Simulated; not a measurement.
Mg$_{2}$NF:
```xyz
8
Lattice="-2.0935 2.0935 5.0136 2.0935 -2.0935 5.0136 2.0935 2.0935 -5.0136" Properties=species:S:1:pos:R:3 pbc="T T T"
Mg     0.0000     0.0000     2.1384
Mg     0.0000     2.0935     4.6452
Mg     0.0000     2.0935     0.3684
Mg     0.0000     0.0000     7.8888
N      0.0000     0.0000     0.0000
N      0.0000     2.0935     2.5068
F      0.0000     0.0000     5.0136
F      2.0935     0.0000     2.5068
```

Relaxed with PBEsol. Special points in fractions of this cell's reciprocal vectors: Γ (0.000, 0.000, 0.000); X (0.000, 0.000, 0.500); P (0.250, 0.250, 0.250); N (0.000, 0.500, 0.000); M (0.500, 0.500, -0.500); S (0.294, 0.706, -0.294); S0 (-0.294, 0.294, 0.294); R (-0.087, 0.087, 0.500); G (0.500, 0.500, -0.087).

List the band energies nearest the valence-band maximum at these points for DFT-PBEsol with PAW potentials.

In eV from the valence-band maximum; about four levels below and three above (degenerate sets whole), none deeper than 8.9 eV; points with the same levels are listed once.

```tsv
k	below	above
Γ	-1.19 -1.19 -0.68 -0.68 -0.08	2.18 6.59 6.89
X	-1.39 -1.39 -0.43 -0.43	4.88 4.88 7.28 7.28
P	-1.24 -1.24 -0.57 -0.57	5.09 5.09 6.69 6.69
N	-1.67 -1.08 -0.78 -0.38	5.44 5.49 6.52
M	-1.36 -1.36 -0.29 -0.29	4.57 4.57 6.98 6.98
S	-1.66 -1.35 -0.71 -0.38	5.31 5.79 6.11
R	-1.36 -1.36 -0.47 -0.47	4.94 4.94 7.21 7.21
```

Space group I4_1/amd. The workflow started from a Materials Project entry (that database holds measured and hypothetical structures alike); the Crystallography Open Database files this formula in space group No. 141, but the cells were not matched. Its standing as an ambient phase is unchecked. Symmetry was held in the PBEsol relaxation; its stability against distortions is not shown here.

Potentials: the later of the program's two PAW sets.
